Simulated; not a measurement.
Input file for the unnamed code:

Unnamed-code input:
```yaml
crystal:
  lattice:
    - [-2.1647670049, 2.1647670049, 7.1800584197]
    - [2.1647670049, -2.1647670049, 7.1800584197]
    - [2.1647670049, 2.1647670049, -7.1800584197]
  atoms:
    - { symbol: La, position: [0.6245556046, 0.1245556046, 0.5] }
    - { symbol: La, position: [0.8745556046, 0.8745556046, 0.0] }
    - { symbol: Ga, position: [0.0416529578, 0.5416529578, 0.5] }
    - { symbol: Ga, position: [0.2916529578, 0.2916529578, 0.0] }
    - { symbol: Si, position: [0.4587814377, 0.4587814377, 0.0] }
    - { symbol: Si, position: [0.2087814377, 0.7087814377, 0.5] }
kpoints:
  mp_grid: { grid: [13, 13, 13] }
  band_path:
    path:
      - [[0.0, 0.0, 0.0], [0.0, 0.0, 0.5], [0.25, 0.25, 0.25], [0.0, 0.5, 0.0], [0.0, 0.0, 0.0], [0.5, 0.5, -0.5], [0.2727251298, 0.7272748702, -0.2727251298]]  # Γ-X-P-N-Γ-M-S
      - [[-0.2727251298, 0.2727251298, 0.2727251298], [0.0, 0.0, 0.0]]  # S_0-Γ
      - [[0.0, 0.0, 0.5], [-0.0454502596, 0.0454502596, 0.5]]  # X-R
      - [[0.5, 0.5, -0.0454502596], [0.5, 0.5, -0.5]]  # G-M
    npoints: 12
hamiltonian:
  xc: r2scan
  pseudopotentials: { paw: { folder: ./paw }, kind: paw }
scf:
  n_extra_bands: 12
  convergence: { dr2_threshold: 0.0000000001 }
  occupations: { method: gaussian, width: 0.05 }
checkpoint: { write: metal.run }
output:
  forces: true
  stress: true
  eigenvalues: true
  cutoff_correction: 700 eV
  dos:
    e_range: [-15.0, 12.0]
    de: 0.05
    nscf_kmesh: { grid: [20, 20, 20] }
    projected: { site_lists: { cell: [Ga, La, Si] } }
```

Output (shortened):

```
basis.fft_grid_basis auto: the FFT boxes are laid along the combinations [[1, 0, 1], [0, 1, 1], [0, 0, 1]] of the cell's own vectors, 4.330, 4.330 and 7.805 Å …
La: projections on atomic orbitals take those of the free atom [Kr 4d10] 4f0 5s2 5p6 5d1 6s2, of charge +0.00 (hamiltonian.pseudopotentials.projection_atoms) …
Pseudopotentials: kind: paw
Pseudopotential: La, paw, valence charge 11
Pseudopotential: Ga, paw, valence charge 13
Pseudopotential: Si, paw, valence charge 4
Functional definition: r2SCAN
Crystal: 6 atoms, lattice volume = 134.589 Å³
Basis set: ecut = 500 eV, 3395 PW (Γ), FFT grids on a1+a3, a2+a3, a3, exchange–correlation on 128×128×240 points (64 copies of the dense FFT grid, shifted against one another)
Bands: 40, of which v1, the nominal top of the filled ones, is band 28 counted from 1 (27 counted from 0)
Symmetry: 8 space group operations
Space group: I41md (ITA 109), of the structure as read, at distance tolerance 5.1e-5 Å
k-points: 196 of 2197 (time reversal used)
PAW frozen core: La, regenerated for the run's functional
PAW frozen core: Ga, regenerated for the run's functional
PAW frozen core: Si, regenerated for the run's functional
Initial density: superposition of atomic densities (chi_scale 0.1, normalization cell, long waves kept (reshape's long-wave potential 0.00 eV rms))
Initial wavefunctions: pseudopotential atomic-orbital guess
Eigensolver: davidson
Functional: x = r2scan, c = r2scan; τ floored in thin density (d = 2e-4 eV/Å³)
SCF iter   1: F=—  HF=-21393.301110 eV  |F-HF|=—  |Δ(HF+E_count)|=         —  Δρ=3.56e-2  dr2=2.10e0  dr2_τ=2.51e-2  ethr=3.10e-3  ⟨swp⟩=6.3  Hψ=37558  notcnv=0  defer=2
all-band conjugate gradients solve this SCF's bands
preconditioner: auto → Kerker (q_TF=auto, 2.357 Å⁻¹)
SCF iter   2: F=—  HF=-21393.190335 eV  |F-HF|=—  |Δ(HF+E_count)|=   1.11e-1  Δρ=2.04e-2  dr2=4.42e-1  dr2_τ=5.98e-3  ethr=3.10e-3  ⟨swp⟩=3.0  Hψ=14809  notcnv=0  defer=1369
SCF iter   3: F=—  HF=-21393.247986 eV  |F-HF|=—  |Δ(HF+E_count)|=   5.77e-2  Δρ=1.00e-2  dr2=1.42e-1  dr2_τ=9.87e-4  ethr=7.90e-4  ⟨swp⟩=2.5  Hψ=11597  notcnv=0  defer=1369
SCF iter   4: F=—  HF=-21393.276868 eV  |F-HF|=—  |Δ(HF+E_count)|=   2.89e-2  Δρ=3.25e-3  dr2=7.51e-3  dr2_τ=4.81e-5  ethr=2.54e-4  ⟨swp⟩=3.3  Hψ=12382  notcnv=0  defer=1369
SCF iter   5: F=—  HF=-21393.281465 eV  |F-HF|=—  |Δ(HF+E_count)|=   4.60e-3  Δρ=6.88e-4  dr2=7.70e-4  dr2_τ=2.04e-5  ethr=1.34e-5  ⟨swp⟩=2.5  Hψ=12950  notcnv=0  defer=1369
SCF iter   6: F=—  HF=-21393.281614 eV  |F-HF|=—  |Δ(HF+E_count)|=   1.49e-4  Δρ=2.42e-4  dr2=1.29e-4  dr2_τ=5.75e-7  ethr=1.37e-6  ⟨swp⟩=2.0  Hψ=10427  notcnv=0  defer=1369
SCF iter   7: F=—  HF=-21393.281688 eV  |F-HF|=—  |Δ(HF+E_count)|=   7.39e-5  Δρ=5.67e-5  dr2=6.51e-6  dr2_τ=5.48e-8  ethr=2.30e-7  ⟨swp⟩=2.0  Hψ=10404  notcnv=0  defer=1369
SCF iter   8: F=—  HF=-21393.281693 eV  |F-HF|=—  |Δ(HF+E_count)|=   5.87e-6  Δρ=1.79e-5  dr2=5.19e-7  dr2_τ=2.41e-9  ethr=1.16e-8  ⟨swp⟩=2.0  Hψ=11595  notcnv=0  defer=1369
SCF iter  12: F=-21393.281695 eV  HF=-21393.281695 eV  |F-HF|=1.09e-11  |Δ(HF+E_count)|=  8.00e-11  Δρ=7.46e-8  dr2=7.66e-12  dr2_τ=6.88e-14  ethr=1.00e-12  ⟨swp⟩=13.2  Hψ=43590  notcnv=0
SCF 1 converged in 12 iterations: F = -21393.281695 eV  dr2 = 7.66e-12
NSCF: frozen V_eff on 112 k-points
NSCF: frozen V_eff on 641 k-points
WARN: pass on a band path, mesh or list of k-points …
SCF converged after 12 iterations
Free energy (F): -21393.281695 eV
Harris-Foulkes:  -21393.281695 eV  (|F-HF|=1.09e-11)
Internal energy: -21393.279403 eV  (E = F + TS)
E sigma→0 (E₀):  -21393.280549 eV
Entropy (-TS):   -0.002292 eV (-0.382 meV/atom)
Estimated correction to a cutoff of 700 eV: -0.005758 eV
Fermi energy:    11.045160 eV
--- Per-component energies (eV) ---
  E_band       = -117.278550
  E_kinetic    = 676.664237
  E_local      = -3716.062905  (includes V_loc(G=0)·N_el)
  E_nonlocal   = 30.532702
  E_hartree    = 2192.989760
  E_xc         = -492.164507
  E_vxc        = -534.140181  (∫ρ·V_xc dr)
  E_paw        = -15922.692785  (= ΣΔE_a)
  E_vpaw       = -986.153483  (= ΣTr[D̂ρ^β])
  E_aug_tail   = 0.000099  (compensation charges beyond the density's cutoff)
  E_vtau       = 25.901515  (kinetic-family band-sum trace: ∫τ·v_τ [+ j·A + Jᵃ·Aᵃ] dr)
  E_ewald      = -4161.223453
  E_core_change = -1.322551  (= ΣΔE_core)
  E_smearing   = -0.002292  (= −TS)
  E_closure    =  0.000000  (closes the sum)
  Σ components = -21393.281695   (vs F -21393.281695, Δ=0.00e0)
  [band-id]    e_kinetic+e_local+e_nonlocal+2·e_hartree+e_vxc+e_vpaw+e_augmentation_tail+e_vtau = -117.278497   (vs E_band -117.278550, Δ=5.35e-5)
--- Forces (eV/Å), atoms counted from 1 ---
  atom   1  La     0.00000000     0.00000000     0.00006752
  atom   2  La     0.00000000     0.00000000     0.00006752
  atom   3  Ga     0.00000000     0.00000000    -0.00073620
  atom   4  Ga     0.00000000     0.00000000    -0.00073620
  atom   5  Si     0.00000000     0.00000000     0.00066963
  atom   6  Si     0.00000000     0.00000000     0.00066963
  max |Σ_I F_I| component: 1.91e-6 eV/Å
--- Stress (GPa, compression-positive) ---
        0.000725       0.000000       0.000000
        0.000000       0.000725       0.000000
        0.000000       0.000000       0.002564
  P = ⅓ Tr σ = 0.0013 GPa (0.013 kbar)
  The stress holds the Pulay correction. Without it, at fixed plane waves, as pw.x and ABINIT print it: P = -0.0331 GPa
  The stress includes an estimate of the error left by incomplete SCF convergence (largest component 0.0000 GPa).
--- Band table (eV; the first three rows and the last of 196) ---
  k-point 0: bands = ["-22.7602", "-22.7193", "-6.4125", "-6.0312", "-6.0312", "-6.0044", "-6.0044", "-5.8837", "-4.4643", "-4.4320", "-4.4158", "-4.4158", "-4.3827", "-4.3531", "-4.3450", "-4.3406", "-4.3220", "-4.3220", "0.1160", "2.6620", "3.5558", "8.4161", "8.4161", "8.9985", "9.2204", "9.3304", "9.3304", "10.7134", "11.1600", "11.7946", "12.3650", "12.7827", "12.7827", "12.9122", "12.9122", "13.1541", "13.2734", "13.5634", "13.5939", "13.6494"]
  k-point 1: bands = ["-22.7579", "-22.7183", "-6.3970", "-6.0516", "-6.0490", "-6.0344", "-6.0180", "-5.8811", "-4.4642", "-4.4334", "-4.4193", "-4.4157", "-4.3796", "-4.3537", "-4.3452", "-4.3379", "-4.3201", "-4.3199", "0.2362", "2.6710", "3.6188", "7.8995", "7.9803", "8.9637", "9.1999", "9.3810", "9.7818", "10.8204", "11.4200", "11.7061", "12.2333", "12.4153", "12.7825", "12.9330", "12.9770", "13.2224", "13.3254", "13.5579", "13.5898", "13.6458"]
  k-point 2: bands = ["-22.7514", "-22.7156", "-6.3554", "-6.1116", "-6.0978", "-6.0946", "-6.0541", "-5.8801", "-4.4637", "-4.4375", "-4.4263", "-4.4151", "-4.3715", "-4.3548", "-4.3402", "-4.3326", "-4.3187", "-4.3155", "0.5568", "2.6958", "3.7329", "7.2748", "7.2824", "8.3797", "9.1539", "9.4714", "10.8038", "10.9467", "11.2201", "11.5878", "11.7784", "12.2534", "12.7975", "13.1193", "13.2011", "13.2348", "13.3896", "13.5390", "13.5797", "13.6262"]
  k-point 195: bands = ["-22.7393", "-22.7388", "-6.1768", "-6.1608", "-6.0665", "-6.0587", "-5.9887", "-5.9744", "-4.4535", "-4.4515", "-4.4155", "-4.4144", "-4.3640", "-4.3634", "-4.3438", "-4.3406", "-4.3239", "-4.3208", "1.0043", "1.0198", "6.0087", "6.1313", "8.1632", "8.4603", "9.1195", "9.2396", "9.5781", "9.9937", "11.8986", "11.9253", "12.6400", "12.6925", "13.2221", "13.2548", "13.2834", "13.3387", "13.3552", "13.3713", "13.6111", "13.6209"]
  band table: 40 of 40 bands, residual norms ≤ 1.0e-3 eV
```

Cost: roughly 12 core-minutes on shared cores.

Space group I4_1md. The first step of the workflow began from a Materials Project structure, measured or hypothetical; the Crystallography Open Database copy checked does not list it. With Ga and Si taken as one species the cell has the higher symmetry I4_1/amd, so it may be an ordered model of a mixed-site phase. Whether it is the stable phase at ambient conditions was not checked. Symmetry was held in the r²SCAN relaxation; its stability against distortions is not shown here. Scalar-relativistic: spin–orbit coupling is off unless named, which matters more the heavier the elements.

Potentials: the earlier of the program's two PAW sets. The files were generated under PBE; for other functionals the program regenerates the frozen cores, and for LDA and PBEsol the local potential too.

The unnamed code is a plane-wave DFT program.
